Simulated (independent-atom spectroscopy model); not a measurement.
**Ion backscattering of Rb₂TbF₆**

Material: Rb₂TbF₆, density 4.803 g/cm³ (from a DFT-relaxed cell). Calculated for a thin film: kinematic factor at the mean atomic weight, Rutherford cross section in the laboratory frame with L'Ecuyer screening, area = atoms × cross section. Energy loss, isotope splitting and nuclear resonances are left out, resolution is ideal, and atoms about as light as the ion give no peak.

Conditions: 3 MeV ⁷Li ions, scattering angle 120°.

| energy (keV) | assignment | relative intensity | kinematic factor | cross section (b/sr) |
| --- | --- | --- | --- | --- |
| 931 | F | 9.9 | 0.3104 | 0.158 |
| 2344 | Rb | 64.9 | 0.7812 | 3.11 |
| 2628 | Tb | 100.0 | 0.8759 | 9.58 |
